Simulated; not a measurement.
CuPd in space group Cmmm (No. 65; Cu on 2a, Pd on 2c) at seven volumes, plane-wave PAW PBEsol, shape and atoms relaxed at each. One row is withheld.

| V (Å³/atom) | P (GPa) |
|---|---|
| 12.045 | 21.56 |
| 12.442 | 13.02 |
| 12.839 | 5.91 |
| 13.236 | 0.00 |
| 13.633 | -4.91 |
| 14.031 | -8.99 |
| 14.428 | ? |

Question: Fit the shown pressures and predict the withheld one.

Answer: Third-order Birch–Murnaghan: P = (3/2)B₀(x^(7/2) − x^(5/2))[1 + (3/4)(B′ − 4)(x − 1)] with x = (V₀/V)^(2/3). Least squares on the six rows gives V₀ = 13.236 Å³/atom, B₀ = 179.2 GPa, B′ = 5.15. At V = 14.428, x = 0.9441 and P = -12.38 GPa. The run itself gave -12.35 GPa.

The workflow started from a Materials Project entry (that database holds measured and hypothetical structures alike); the Crystallography Open Database copy checked does not list it. COD files the formula under space group No. 221. With Cu and Pd taken as one species the cell comes close to the higher symmetry I4/mmm, so it may be an ordered model of a mixed-site phase. Whether it is the stable phase at ambient conditions was not checked. Symmetry was held in the PBEsol relaxation. At this level the phase is dynamically unstable (imaginary phonons). The run is not spin-polarised.

Potentials: the later of the program's two PAW sets.
